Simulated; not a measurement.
Input and command of a plane-wave DFT calculation:

```yaml
crystal:
  lattice:
    - [0.0, 5.8462066272, 5.8462066272]
    - [5.8462066272, 0.0, 5.8462066272]
    - [5.8462066272, 5.8462066272, 0.0]
  atoms:
    - { symbol: Co, position: [0.125, 0.125, 0.125], spin: 2.3 }
    - { symbol: Co, position: [0.625, 0.125, 0.125], spin: 2.3 }
    - { symbol: Co, position: [0.125, 0.125, 0.625], spin: 2.3 }
    - { symbol: Co, position: [0.125, 0.625, 0.125], spin: 2.3 }
    - { symbol: Sn, position: [0.0, 0.0, 0.0] }
    - { symbol: Sn, position: [0.25, 0.25, 0.25] }
basis:
  ecutwfc: 500
kpoints:
  mp_grid: { grid: [6, 6, 6] }
hamiltonian:
  xc: r2scan
scf:
  occupations: { method: gaussian, width: 0.1 }
output:
  forces: true
  stress: true
  eigenvalues: true
  populations: true
magnetization:
  spin_polarized: true
relax:
  adjacent_minimum: "off"
  f_tol: 0.01
  max_steps: 80
  cell: { stress_tol: 0.05 }
```

```bash
dft run input.yaml --threads 1 --pin off --max-ram 3072MiB --backend cpu --events-out ev --progress --plain --runs-dir out
```

Processor: Arm Neoverse V2, 1 thread, on a host shared with other jobs.

Problem. How long does it run, and how much memory does it take?

Solution. About 7 min on 1 thread of Arm Neoverse V2, with other jobs on the host, peak memory 2.2 GiB. It solves 64 bands at 16 k points (the mesh reduced by symmetry) with about 10081 plane waves (on the last cell), in 33 SCF iterations over 2 ionic steps.
